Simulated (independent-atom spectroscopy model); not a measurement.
## Cd₃P₂: core-loss edges

Material: Cd₃P₂, density 5.957 g/cm³ (from a cell in the Crystallography Open Database). Simulated for a thin specimen: atoms × partial cross section (first Born approximation, Dirac-Hartree-Slater continuum), single scattering, no white lines or giant resonances. The tabulated P 2p energy lies about 5 eV above that of elemental phosphorus, near the values of phosphates. Listed are K, p, d and f edges from 35 to 3200 eV; where a pair is split by more than 0.35 of the window only the lower edge is given, and overlap of windows is ignored.

Conditions: 80 keV beam, collection semi-angle 50 mrad, window 100 eV.

```tsv
edge (eV)	assignment	relative intensity	cross section (b)
64	Cd N2,3	100.0	101000
135	P L2,3	78.0	119000
405	Cd M4,5	23.6	23900
618	Cd M2,3	3.2	3250
2146	P K	0.077	117
```
